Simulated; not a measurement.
WC-type AcTe

Method: PBEsol, scalar-relativistic; no spin polarisation; PAW, 600 eV, 8×8×8 k-mesh, Gaussian smearing of 0.05 eV. The datasets are the program's generated set soft_2.

```
Ac Te
1.0
     4.38335    0.00000    0.00000
    -2.19168    3.79609    0.00000
     0.00000    0.00000    4.35732
Ac Te
1 1
Direct
  0.00000 0.00000 0.00000
  0.66667 0.33333 0.50000
```

This is a trial structure made by placing the elements on a prototype's sites, so it needn't be the stable form.

The cell above was scaled in volume, and shape and atoms were relaxed at each volume within its symmetry. Energies are counted from the cell above.

Cell and atoms are those of this level's equilibrium.

| V (Å³/atom) | ΔE (meV/atom) | P (GPa) |
| --- | --- | --- |
| 34.80 | 9.5 | 2.2 |
| 35.53 | 2.2 | 1.0 |
| 36.25 | 0.0 | 0.0 |
| 36.98 | 2.3 | -1.0 |
| 37.70 | 8.8 | -1.8 |

Q: What do the points give for the equilibrium volume, the bulk modulus and its pressure derivative (third-order Birch–Murnaghan)?

A: V0 = 36.23 Å³/atom, B0 = 51 GPa, B0′ isn't fixed: the energies give 4.1, and a fit of the pressures differs by over 0.35.

B0·V0 = 50.5 GPa × 36.23 Å³ = 11.42 eV/atom sets the scale: near the minimum ΔE ≈ ½ B0 V0 x², with x = V/V0 − 1, and a pressure of 0.5 GPa squeezes the volume by about 1 %. At the ends of the curve: x = −3.9 % predicts 8.9 meV/atom and the run gives 9.5; x = +4.1 % predicts 9.4 meV/atom and the run gives 8.8. The lopsidedness is anharmonic: atoms resist being pushed together more than being pulled apart.

Spin–orbit coupling, which matters for such heavy elements, is left out. The cell is a metal with an odd number of electrons, and spin polarisation wasn't tried.

Wall times with 2 atoms in the input, where recorded: PBEsol fixed-volume relaxation (4 runs), 15 to 16 s each; PBEsol single point, 26 s. They ran on 4 threads of Arm Neoverse V1. Launch command: `dft run input.yaml --threads 4 --pin off --max-ram 4096MiB --backend cpu --events-out ev --progress --plain --runs-dir out`. Each time covers all that its run computed. The hosts were shared, and the program was a development build.
